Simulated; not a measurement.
How much do the gradients of MgNb4VO12 depend on the method?

Cell: a computed structure from the Materials Project (it need not be an observed phase).

```yaml
crystal:
  lattice:
    - [5.28174, 0.00000, 0.00000]
    - [-0.00877, 5.65412, 0.00000]
    - [-0.10326, -0.59091, 7.74662]
  atoms:
    - { symbol: Mg, position: [0.49963, 0.86972, 0.29525] }
    - { symbol: Nb, position: [0.00308, 0.00197, 0.02018] }
    - { symbol: Nb, position: [0.50112, 0.45120, 0.49498] }
    - { symbol: Nb, position: [0.00809, 0.99007, 0.51713] }
    - { symbol: Nb, position: [0.50467, 0.48279, 0.99047] }
    - { symbol: V, position: [0.00081, 0.59716, 0.70753] }
    - { symbol: O, position: [0.28701, 0.76015, 0.56034] }
    - { symbol: O, position: [0.13072, 0.96608, 0.27590] }
    - { symbol: O, position: [0.30154, 0.17638, 0.98510] }
    - { symbol: O, position: [0.17492, 0.29218, 0.58284] }
    - { symbol: O, position: [0.79329, 0.25783, 0.06752] }
    - { symbol: O, position: [0.40977, 0.49722, 0.26725] }
    - { symbol: O, position: [0.63817, 0.46154, 0.76083] }
    - { symbol: O, position: [0.19812, 0.65344, 0.94354] }
    - { symbol: O, position: [0.78440, 0.67396, 0.47827] }
    - { symbol: O, position: [0.69308, 0.76799, 0.08224] }
    - { symbol: O, position: [0.91315, 0.95750, 0.76831] }
    - { symbol: O, position: [0.67031, 0.13941, 0.44361] }
```

Atoms are numbered from 1 in the order listed; like atoms form one site, named after its first atom.

First run. Computed with an electronic-structure code: DFT, PBE, plane waves and PAW, scalar-relativistic, collinear spin, 420 eV cutoff, Γ-centred 6×6×5 k-points, Fermi–Dirac smearing 0.05 eV. Start moments as typed (μB): 3 on each V, none on the rest.

| site | atom | V_zz (10²¹ V/m²) | η | m (μB) |
| --- | --- | --- | --- | --- |
| Mg | 1 | 2.07 | 0.42 | 0.00 |
| Nb2 | 2 | 2.85 | 0.99 | 0.02 |
| Nb3 | 3 | -6.10 | 0.15 | 0.04 |
| Nb4 | 4 | -5.01 | 0.89 | 0.09 |
| Nb5 | 5 | 5.94 | 0.32 | 0.05 |
| V | 6 | 1.95 | 0.44 | 1.85 |
| O7 | 7 | -3.98 | 0.15 | 0.01 |
| O8 | 8 | -2.73 | 1.00 | 0.01 |
| O10 | 10 | -2.87 | 0.16 | 0.01 |
| O13 | 13 | -2.25 | 0.29 | 0.00 |
| O14 | 14 | -3.11 | 0.56 | 0.00 |
| O15 | 15 | -3.65 | 0.23 | 0.00 |
| O17 | 17 | -2.85 | 0.23 | 0.01 |
| O18 | 18 | 2.53 | 0.98 | 0.01 |

Second run. The same atoms and settings, except that a Hubbard term is added (U = 3.1 eV on V d).

(1) Given the first result, estimate the second.

Results:

(1) 

| site | atom | V_zz | η | change of V_zz | m (μB) |
| --- | --- | --- | --- | --- | --- |
| Mg | 1 | 2.04 | 0.44 | -0.03 | 0.00 |
| Nb2 | 2 | 3.18 | 0.84 | +0.33 | 0.01 |
| Nb3 | 3 | -6.03 | 0.32 | +0.07 | 0.02 |
| Nb4 | 4 | 4.53 | 0.96 | – | 0.05 |
| Nb5 | 5 | 6.20 | 0.29 | +0.26 | 0.03 |
| V | 6 | 1.38 | 0.61 | -0.57 | 2.08 |
| O7 | 7 | -3.54 | 0.42 | +0.44 | 0.01 |
| O8 | 8 | 2.70 | 0.97 | – | 0.01 |
| O10 | 10 | -2.57 | 0.62 | +0.30 | 0.00 |
| O13 | 13 | -1.98 | 0.35 | +0.27 | 0.00 |
| O14 | 14 | -2.86 | 0.20 | +0.25 | -0.01 |
| O15 | 15 | -3.34 | 0.39 | +0.31 | 0.00 |
| O17 | 17 | -2.34 | 0.75 | +0.51 | 0.01 |
| O18 | 18 | 2.63 | 0.93 | +0.10 | 0.00 |

The largest change of V_zz along a kept axis is on V, from 1.95 to 1.38. The whole tensor moves most on Nb4, by 1.13 along its most changed direction. In per cent, |V_zz| changes by -2 on Mg, -1 to +12 on Nb, -18 to +4 on O (all sites that start above 2, bar those whose gradient vanishes or changes sign or whose main axis turns by over 40°). Where |V_zz| stays above 0.1 and the axes keep their order, η moves most on O17, from 0.23 to 0.75. On O13 V_xx and V_yy change places (or their axes turn by over 50°), so the two values of η hide a larger change. On Nb4, O8 the largest principal value lies along another axis in the second run, so the two V_zz can't be compared directly. The table leaves out 4 of the 18 sites, with |V_zz| up to 3.11; their tensors move by 0.15 at most along any direction. The statements above cover all sites. The first run finds no gap above 0.1 eV, the second does.

Without spin–orbit coupling (the program notes it for Nb) the gradients can shift by some per cent, and by up to a factor of two, as the program warns. All moments are parallel here, as the start or the cell imposes; many such compounds order antiparallel, where fields and spin densities carried over to other atoms largely cancel. The magnetic order is the one that the run reached from its start moments, not necessarily the measured one.
For the first run: At this cell the PBE pressure is -5 GPa, so with PBE the cell would shrink if it were relaxed. The entry's cell may itself be off. The largest force is 0.5 eV/Å, so the atoms aren't at the calculated equilibrium and relaxing them would move these values. The run finds no gap above 0.1 eV (a metal, or nearly one), so the gradients can move by 10 % or more with the k-mesh. Semilocal functionals can leave a metal where correlation in the d or f shell opens a gap in the real compound, and that would change the values at and beside Nb and V.
For the second run: At this cell the principal stresses reach 5 GPa in size with PBE+U, which can matter for small gradients. The largest force is 0.6 eV/Å, so the atoms aren't at the calculated equilibrium and relaxing them would move these values.

Timing: of two timed runs behind this (inputs of 18 atoms), the shorter took 6.7 min of wall time and the longer 7.8 min, on 2 threads of Intel Xeon Platinum 8259CL (Skylake/Cascade Lake). Launch command: `dft run input.yaml --threads 2 --pin off --max-ram 5120MiB --backend cpu --events-out ev --progress --plain --runs-dir out`. The hosts were shared, and the program was a development build.
